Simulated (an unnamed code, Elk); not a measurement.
# Core holes on K in elemental K

```
CELL_PARAMETERS angstrom
5.28342 0.00000 0.00000
0.00000 5.28342 0.00000
0.00000 0.00000 5.28342
ATOMIC_POSITIONS crystal
K 0.00000 0.00000 0.00000
K 0.50000 0.50000 0.50000
```

The cell is held at a set volume and isn't relaxed, so it needn't be at zero pressure.

Computed with Elk 11.2.3 (with local patches); functional PBE, scalar-relativistic. Settings: a Γ-centred 5×5×5 k mesh, Fermi–Dirac smearing of 0.082 eV, R·Kmax = 7, lmax = 8, sphere radii K 2.64 bohr, no spin polarisation. Methods: all-electron APW+lo with Dirac cores.

Elk's basis wasn't converged run by run.

Part or all of an electron is taken from a core state of atom 1 (K) and put into the lowest empty bands, so the cell stays neutral. The hole repeats at 5.3 Å and is shared by both spins, which makes its energy higher than that of a spin-polarised hole, most of all for deep s shells.

```csv
hole,ground-state level below the Fermi level (eV),ΔE per electron (eV),level below the new Fermi level (eV),valence charge drawn into the sphere (e)
0.50 in 2s,350.12,?,365.98,0.170
1.00 in 2s,350.12,?,380.95,0.448
```

Question: Give the missing entry: row "1.00 in 2s", column "ΔE per electron (eV)".

Answer: 365.87.

Question: Give the missing entry: row "0.50 in 2s", column "ΔE per electron (eV)".

Answer: 358.03.

Question: Which two entries should agree by Slater's transition-state argument, and do they?

Answer: The level at half a hole and the energy of the whole hole: 365.98 against 365.87 eV, a difference of 0.11 eV. The whole hole costs 15.8 eV more than the depth of the ground-state level.

Question: What does the unnamed code give on PAW files with a hole dataset, in the same cell and mesh (cutoff 420 eV, files made under PBE, valence without spin)?

Answer: 2p 293.83 eV, 1s 3604.30 eV, 2s 364.56 eV. For p, d and f shells these are weighted means of the spin–orbit lines, which lie above the line of higher j. 

Question: Replace the atom by Ca (the equivalent core). How alike is the screening?

Answer: The sphere gains 0.407 e over the ground state, against 0.448 e of valence charge with the whole hole.

Wall-clock times with 2 atoms in the input: unnamed code (2 runs), 3.1 to 4.7 s each. They ran on one thread of Arm Neoverse V1. The times give a sense of scale. The hosts were shared with other jobs. The unnamed code was a development build.
